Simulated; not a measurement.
Here is the system:

Ba2NF:
```
Ba2NF
1.0
    1.99726     1.15312     6.63838
   -1.99726     1.15312     6.63838
    0.00000    -2.30624     6.63838
Ba N F
2 1 1
Direct
  0.75781   0.75781   0.75781
  0.24219   0.24219   0.24219
  0.50000   0.50000   0.50000
  0.00000   0.00000   0.00000
```

This is the r²SCAN-relaxed structure.

### Question
All from r²SCAN in a plane-wave PAW code, unless another level is named. Give the Bader charges.

### Answer
Ba +1.38, N -1.86, F -0.90 e.

Space group R-3m. The workflow started from a Materials Project entry (that database holds measured and hypothetical structures alike); the Crystallography Open Database copy checked does not list it. Whether it is the stable phase at ambient conditions was not checked. The cell was relaxed with r²SCAN under the symmetry of its start; whether a distortion lowers the energy is not shown. Scalar-relativistic: spin–orbit coupling is off unless named, which matters more the heavier the elements.

Potentials: the later of the program's two PAW sets.
